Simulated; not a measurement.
MnS (nearly rock salt, space group No. 166) at seven volumes, r²SCAN in a plane-wave PAW code, shape and atoms relaxed at each. One row is withheld.

| V (Å³/atom) | P (GPa) |
|---|---|
| 15.697 | 9.47 |
| 16.215 | 5.85 |
| 16.732 | 2.72 |
| 17.250 | 0.01 |
| 17.767 | -2.33 |
| 18.285 | ? |
| 18.802 | -6.10 |

### Question
Fit the shown pressures and predict the withheld one.

### Answer
P = (3/2)B₀(x^(7/2) − x^(5/2))[1 + (3/4)(B′ − 4)(x − 1)] with x = (V₀/V)^(2/3). Least squares on the six rows gives V₀ = 17.252 Å³/atom, B₀ = 83.7 GPa, B′ = 3.83. At V = 18.285, x = 0.9620 and P = -4.35 GPa. The run itself gave -4.35 GPa.

Space group R-3m (nearly rock salt). The cell lies within 0.08 Å of space group Fm-3m (rock salt), so the lower symmetry may be a remainder of the relaxation or due to the spin order. The r²SCAN relaxation kept the symmetry of its start, as lowered by the spin order. Magnetic state: antiferromagnetic, chosen from 5 collinear starts compared on coarse meshes (ties went to the first, and starts can fall back to one state), not a proven ground state. Other orbital occupations within this spin state were not tried. No Hubbard U is applied.

Potentials: the later of the program's two PAW sets.
